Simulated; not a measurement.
The relaxed structure here is a generated cell of Au: the first start was made by a random draw of sites in a space group, and the end was not matched to a known phase here, so it may be hypothetical. Known forms of Au include space group No. 225.

The end point of a relaxation of Au. Space group P4₃2₁2 (No. 96). The numbers are results of r2SCAN (plane waves to 500 eV, PAW, scalar-relativistic), not measurements.

```cif
data_Au4
_chemical_formula_sum 'Au4'
_space_group_name_H-M_alt 'P 1'
_space_group_IT_number 1
_cell_length_a 5.20865
_cell_length_b 5.20865
_cell_length_c 2.75863
_cell_angle_alpha 90.000
_cell_angle_beta 90.000
_cell_angle_gamma 90.000
loop_
_space_group_symop_operation_xyz
  'x, y, z'
loop_
_atom_site_label
_atom_site_type_symbol
_atom_site_fract_x
_atom_site_fract_y
_atom_site_fract_z
_atom_site_occupancy
Au1 Au 0.82554 0.82554 0.00000 1
Au2 Au 0.17446 0.17446 0.50000 1
Au3 Au 0.67446 0.32554 0.75000 1
Au4 Au 0.32554 0.67446 0.25000 1
```

```json
{
  "volume_per_atom": "18.71 Å³",
  "band_gap": "zero (metallic)",
  "Density of states at the Fermi level": "about 0.27 states/eV/atom (0.05 eV Fermi–Dirac broadening, 9×9×17 k-mesh)",
  "shortest_distances": "Au–Au 2.76 Å",
  "k-mesh": "9×9×17"
}
```

No spin polarisation in the result.

The run could not lose the symmetry of its start, so the end can be a saddle point.
